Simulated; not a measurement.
An input:

Input:
```yaml
crystal:
  lattice:
    - [6.5685454562, 0.0, 0.0]
    - [0.0, 7.3143775513, 0.0]
    - [0.0, 0.0, 4.7820387432]
  atoms:
    - { symbol: Al, position: [0.0091940949, 0.25, 0.9145647205] }
    - { symbol: Al, position: [0.9908059051, 0.75, 0.0854352795] }
    - { symbol: Al, position: [0.4908059051, 0.75, 0.4145647205] }
    - { symbol: Al, position: [0.5091940949, 0.25, 0.5854352795] }
    - { symbol: Al, position: [0.1712195242, 0.4442339154, 0.3645217819] }
    - { symbol: Al, position: [0.8287804758, 0.5557660846, 0.6354782181] }
    - { symbol: Al, position: [0.3287804758, 0.5557660846, 0.8645217819] }
    - { symbol: Al, position: [0.6712195242, 0.4442339154, 0.1354782181] }
    - { symbol: Al, position: [0.6712195242, 0.0557660846, 0.1354782181] }
    - { symbol: Al, position: [0.3287804758, 0.9442339154, 0.8645217819] }
    - { symbol: Al, position: [0.8287804758, 0.9442339154, 0.6354782181] }
    - { symbol: Al, position: [0.1712195242, 0.0557660846, 0.3645217819] }
    - { symbol: Ni, position: [0.8704767417, 0.25, 0.443139667] }
    - { symbol: Ni, position: [0.1295232583, 0.75, 0.556860333] }
    - { symbol: Ni, position: [0.6295232583, 0.75, 0.943139667] }
    - { symbol: Ni, position: [0.3704767417, 0.25, 0.056860333] }
kpoints:
  mp_grid: { grid: [6, 6, 9] }
basis: { xc_grid: 2 }
hamiltonian:
  xc: pbesol
  pseudopotentials: { kind: paw }
scf:
  occupations: { method: gaussian, width: 0.1 }
relax:
  f_tol: 0.002
  max_steps: 60
  cell: { stress_tol: 0.015 }
output: { eigenvalues: true }
```

Problem. How many symmetry operations and irreducible k-points will the run report?

Solution. 8 operations, 80 of 324 k-points.

Problem. With a cutoff of 420 eV, how many plane waves at Γ?

Solution. 4463.

It took roughly 2.7 core-minutes on shared server cores.

Space group Pnma. The first step of the workflow began from a Materials Project structure, measured or hypothetical; the Crystallography Open Database copy checked does not list it. Its standing as an ambient phase is unchecked. Symmetry was held in the PBEsol relaxation; whether a distortion lowers the energy is not shown. No spin polarisation was allowed.

Potentials: the later of the program's two PAW sets.

The program is a plane-wave DFT code.
